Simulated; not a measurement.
# Is this Zn3ReSb4 stable against decomposition?

These are results of DFT PBE, scalar-relativistic, plane waves, PAW, not measurements. Settings: cutoff 420 eV, Γ-centred meshes spaced at most about 0.3 Å⁻¹, and about 0.25 Å⁻¹ or finer for metals (2π included), Gaussian smearing. Cells run with spin keep no moment; the others have no spin polarisation.

Formation energies are uncorrected and refer to the elements' standard structures at the same level.

These are static total energies at zero pressure. These runs have no spin–orbit coupling, which can matter for Re and Sb.

The competitors are the elements and 3 reference phases of this chemical system (from databases or known types: Zn6Sb5, ZnRe, ZnSb), relaxed at the same level; some compounds that the Crystallography Open Database lists (Zn13Sb10) aren't among them, so the margin is a lower bound.

The candidate was reached from: Mg3CuO4 type (Pm-3m).

```cif
data_structure
_symmetry_space_group_name_H-M 'Pm-3m'
_symmetry_Int_Tables_number 221
_cell_length_a 5.6009
_cell_length_b 5.6009
_cell_length_c 5.6009
_cell_angle_alpha 90.000
_cell_angle_beta 90.000
_cell_angle_gamma 90.000
_cell_volume 175.70
loop_
_atom_site_label
_atom_site_type_symbol
_atom_site_symmetry_multiplicity
_atom_site_Wyckoff_symbol
_atom_site_fract_x
_atom_site_fract_y
_atom_site_fract_z
_atom_site_occupancy
Zn1 Zn 3 c 0.00000 0.50000 0.50000 1
Re1 Re 1 a 0.00000 0.00000 0.00000 1
Sb1 Sb 3 d 0.50000 0.00000 0.00000 1
Sb2 Sb 1 b 0.50000 0.50000 0.50000 1
```

Question: Into what would it decompose?

Answer: Its formation energy is 0.393 eV/atom. The lowest competing mixture at this composition is this:

| phase | space group | source | share of atoms | ΔE_f (eV/atom) |
| --- | --- | --- | --- | --- |
| Re | - | element | 0.1250 | -0.0017 |
| Sb | - | element | 0.1250 | -0.0015 |
| ZnSb | Pbca (No. 61) | Materials Project | 0.7500 | -0.030 |

The lowest database cells of Re (-0.0017) and Sb (-0.0015) lie slightly below the reference, hence the non-zero entries.

The mixture lies at -0.023 eV/atom, and the candidate lies at least 0.42 eV/atom above it. The candidate matches no cell in the subsets of the Crystallography Open Database and the Materials Project at hand. A phase this far over the hull is unlikely to be made.
